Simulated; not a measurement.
**Energy against volume for InSb (space group Cmcm)**

InSb (space group Cmcm)

```cif
data_In6Sb6
_chemical_formula_sum 'In6 Sb6'
_space_group_name_H-M_alt 'P 1'
_space_group_IT_number 1
_cell_length_a 4.33348
_cell_length_b 4.33348
_cell_length_c 17.30877
_cell_angle_alpha 90.000
_cell_angle_beta 90.000
_cell_angle_gamma 92.207
loop_
_space_group_symop_operation_xyz
  'x, y, z'
loop_
_atom_site_label
_atom_site_type_symbol
_atom_site_fract_x
_atom_site_fract_y
_atom_site_fract_z
_atom_site_occupancy
In1 In 0.06164 0.93836 0.25000 1
In2 In 0.93836 0.06164 0.75000 1
In3 In 0.39303 0.60697 0.41308 1
In4 In 0.60697 0.39303 0.58692 1
In5 In 0.60697 0.39303 0.91308 1
In6 In 0.39303 0.60697 0.08692 1
Sb1 Sb 0.55919 0.44081 0.25000 1
Sb2 Sb 0.44081 0.55919 0.75000 1
Sb3 Sb 0.89335 0.10665 0.42376 1
Sb4 Sb 0.10665 0.89335 0.57624 1
Sb5 Sb 0.10665 0.89335 0.92376 1
Sb6 Sb 0.89335 0.10665 0.07624 1
```

Equation-of-state scan: isotropic scaling of the cell above, V₀ being its volume. The atoms relax within the cell's symmetry.

Method: PBEsol (plane waves to 420 eV, PAW, scalar-relativistic). k mesh 9×9×3 (Γ-centred), Fermi-Dirac smearing 0.05 eV. Energies are smeared free energies. Compression counts positive. With the shape held, the modulus is that of even scaling; a crystal free to change shape is softer. InSb was relaxed with its symmetry unable to fall. Spin-orbit coupling is left out, though Sb is heavy. This structure of InSb comes from the Materials Project and wasn't matched to a measured cell, so whether it has been observed is unchecked; the measured ambient cells at hand have space group No. 216. The zero of ΔE is the relaxed starting cell.

```
V (Å³/atom)  ΔE (eV/atom)  P (GPa)
-----------  ------------  -------
24.360              0.050      6.6
24.811              0.033      5.2
25.262              0.021      3.9
25.713              0.011      2.8
26.165              0.005      1.8
26.616              0.001      0.8
27.067              0.000      0.0
27.518              0.001     -0.8
27.969              0.004     -1.5
28.420              0.009     -2.1
28.871              0.016     -2.7
29.322              0.024     -3.2
29.773              0.034     -3.7
```

Summary:

- Pressure at the smallest volume = 6.6 GPa
- Energy cost of the largest compression = 50 meV/atom
- Energy cost of the largest expansion = 34 meV/atom
- Bulk modulus at fixed cell shape B₀ (third-order Birch-Murnaghan fit) = 48.5 GPa
- Pressure derivative B₀′ (fit) = 4.8
- Equilibrium volume of the fit = 27.06 Å³/atom
- Pressure for 5 % compression (fit) = 2.8 GPa

(A scan under strain: stresses follow from slopes of the energy per volume, elastic moduli from its curvatures.)
